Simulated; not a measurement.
**PaPb (space group I4_1/amd, from a cell of ThPb)**

Computed with an electronic-structure code (plane waves, PAW, 420 eV cutoff): PBE, scalar-relativistic, collinear spin, Γ-centred 10×10×10 mesh, 0.05 eV Gaussian smearing. The datasets are the program's generated set soft_2.

```yaml
crystal:
  lattice:
    - [-2.29538, 2.29538, 5.31193]
    - [2.29538, -2.29538, 5.31193]
    - [2.29538, 2.29538, -5.31193]
  atoms:
    - { symbol: Pa, position: [0.00000, 0.00000, 0.00000] }
    - { symbol: Pa, position: [0.75000, 0.25000, 0.50000] }
    - { symbol: Pb, position: [0.50000, 0.50000, 0.00000] }
    - { symbol: Pb, position: [0.25000, 0.75000, 0.50000] }
```

The cell came from substitution into a structure type; no database entry of this phase was matched, which doesn't show that none exists.

Magnetic state: ferromagnetic, site spin moments Pa 0.99 μB.

The geometry was relaxed with PBE and stays fixed; the gap of the first row includes a band path, the others are on their meshes. A negative pressure means that the level wants a smaller cell.

```csv
level,k-mesh,gap (eV),P (GPa),largest spin moment (μB),f electrons (Löwdin)
PBE,10×10×10,metal,-0.1,0.99,1.71
LDA,10×10×10,metal,-6.2,0.78,1.70
```

What do the gap, the largest spin moment and the pressure become under PBEsol (10×10×10)?

Gap zero (metallic), pressure -4.1 GPa, largest spin moment 0.93 μB.

**Reading the ladder.**

To first order a pressure P at this geometry moves the equilibrium volume by ΔV/V ≈ P/B0, with B0 = 71 GPa from PBE's equation of state: PBEsol −4.13/70.5 = −5.9 %, about 26.3 Å³/atom; LDA −6.25/70.5 = −8.9 %, about 25.5 Å³/atom (from 27.99). These are estimates, not relaxations, and those over 6 % overshoot where the cell shrinks, since it stiffens.

The pressures rise from LDA over PBEsol to PBE. The gradient terms favour an uneven density and so weaken the binding; PBEsol's are smaller than PBE's, and LDA has none.

No row holds spin–orbit coupling, which matters for elements this heavy.

The run wasn't fully tested for a lower electronic state.

Pressures are a third of the stress tensor's trace.

Cost: 6 of the runs behind this (inputs of 4 atoms) took 37 s to 3.1 min of wall time each (median 1.7 min), on 2 threads (processor not recorded). Among them: PBEsol single point, 37 s; LDA single point, 40 s; PBE fixed-volume relaxation (3 runs), 92 s to 1.9 min each. The times give a sense of scale, and aren't a controlled comparison. The program was a development build.
